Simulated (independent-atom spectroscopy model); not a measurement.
# Angle-resolved photoemission from 1.5 nm MgO on SiC

Calculated: angle-resolved photoelectron peak ratio of a uniform film on a substrate, with effective attenuation lengths from TPP-2M inelastic mean free paths (nominal band gaps) corrected for elastic scattering by the single-scattering albedo, Dirac-Hartree-Slater cross sections, magic-angle geometry in the dipole approximation. Angles are from the surface normal. Film MgO (3.47 g/cm³) on SiC (3.21 g/cm³), photon energy 1486.7 eV, peaks Mg 1s (film) and C 1s (substrate).

Attenuation lengths: 0.552 nm for the film peak in the film, 2.50 nm for the substrate peak in the film and 2.32 nm in the substrate.

The ratio is R = R∞·[1 − exp(−d/(L_f cos θ))]/exp(−d/(L_s cos θ)), with L_f and L_s the first two lengths and R∞ = 2.957 the ratio of the bulk signals, which holds the third.

```
emission angle (°)  film/substrate ratio
                 0                  5.03
                10                  5.09
                20                  5.29
                30                  5.65
                40                  6.28
                45                  6.75
                50                  7.40
                55                  8.33
```
